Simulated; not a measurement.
Si:
Space group P6₃/mmc (No. 194); a = 3.8334 Å, b = 3.8334 Å, c = 12.5893 Å, α = 90.00°, β = 90.00°, γ = 120.00°

```csv
atom,site,symmetry,x,y,z
Si,4f,3m.,0.3333,0.6667,0.1559
Si,4e,3m.,0.0000,0.0000,0.0933
```

Relaxed at zero pressure with the unnamed program at the PBEsol level (PAW).

Task: The volume is raised by 6 % and shape and atoms relax at that volume. What pressure results, and how do the axes share the change?

Result: -4.8 GPa; a 2.0 %, b 2.0 %, c 1.9 %; the energy rises by 19 meV/atom.

Task: The gap sampled on the k-mesh is 0.45 eV before. And after?

Result: 0.56 eV.

Task: Give the new structure.

Result: 
Space group P6₃/mmc (No. 194); a = 3.910 Å, b = 3.910 Å, c = 12.829 Å, α = 90.00°, β = 90.00°, γ = 120.00°

```tsv
atom	site	symmetry	x	y	z
Si	4f	3m.	0.3333	0.6667	0.1558
Si	4e	3m.	0.0000	0.0000	0.0933
```

The phase is kept; no other phase was compared at this pressure.

Space group P6_3/mmc. The start of the workflow was typed in or built on a structure type; the Crystallography Open Database copy checked does not list it. It is not the phase usual at ambient conditions (space group No. 227). The PBEsol relaxation kept the symmetry of its start; whether a distortion lowers the energy is not shown.

Potentials: the later of the program's two PAW sets.
